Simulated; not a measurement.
# Kick test of a cell of Ta₂Co₃Ge

It was relaxed at this level from a Materials Project cell.

Method: DFT PBE, scalar-relativistic, plane waves, PAW. Settings: cutoff 420 eV, Γ-centred mesh 12×12×6 on the computed 12-atom cell, Gaussian smearing of 0.10 eV; no spin polarisation.

The cell below (12 atoms, space group P6_3/mmc (No. 194)) is relaxed within its symmetry.

```xyz
12
Lattice="4.8891 0.0000 0.0000 -2.4446 4.2341 0.0000 0.0000 0.0000 7.6421" Properties=species:S:1:pos:R:3 pbc="T T T"
Ta    2.4446    1.4114    3.3577
Ta    0.0000    2.8227    4.2843
Ta    0.0000    2.8227    7.1788
Ta    2.4446    1.4114    0.4633
Co    0.0000    1.4536    1.9105
Co    1.1857    3.5073    1.9105
Co   -1.1857    3.5073    1.9105
Co    2.4446    2.7805    5.7315
Co    1.2588    0.7268    5.7315
Co    3.6303    0.7268    5.7315
Ge    0.0000    0.0000    3.8210
Ge    0.0000    0.0000    0.0000
```

For the test it was strained at random (σ = 1.5 % a component), the atoms were moved at random (σ = 0.10 Å), and all was relaxed again on a coarse 6×6×4 mesh (in the run’s order of axes) with 0.20 eV smearing, with no symmetry imposed.

Spin–orbit coupling, which can matter for Ta, is left out. Trial moments died out on the coarse mesh, so the last step has no spin; another magnetic start might hold.

Question: Does it come back?

Answer: It returns, within 1 meV/atom of the unmoved cell on that mesh and with the same symmetry when read at 0.1 Å. No instability shows in this cell; modes of other wave vectors, which need another repeat, aren't tested.

Wall time of the runs with 12 atoms in the input, where recorded: PBE single point (2 runs), 4.7 to 18 s each; PBE cell relaxation (2 runs), 1.9 to 3.5 min each. They ran on 4 threads of Arm Neoverse V2. Launch command: `dft run input.yaml --threads 4 --pin off --max-ram 8192MiB --backend cpu --events-out ev --progress --plain --runs-dir out`. Each time covers all that its run computed. The hosts were shared, so the times are rough. The program was a development build.
